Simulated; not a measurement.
Question: Monolayer Sn (P4/mmm in the vacuum cell, 6 atoms; a hypothetical layer with four Sn in a square in the mid-plane, one Sn above its centre and one below) is relaxed with DFT-PBE with PAW potentials. What in-plane lattice and thickness result?

Answer: a = 6.500 Å; 3.39 Å between the outermost nuclei.

Electronic character: metallic. Work function: 3.98 eV. Gap with spin–orbit coupling: none.

The layer was typed in or built on a layer type; whether it exists free-standing was not checked. Symmetry was held in the PBE relaxation; its stability against distortions is not shown here. Scalar-relativistic: spin–orbit coupling is off unless named, which matters more the heavier the elements.

Potentials: the later of the program's two PAW sets.
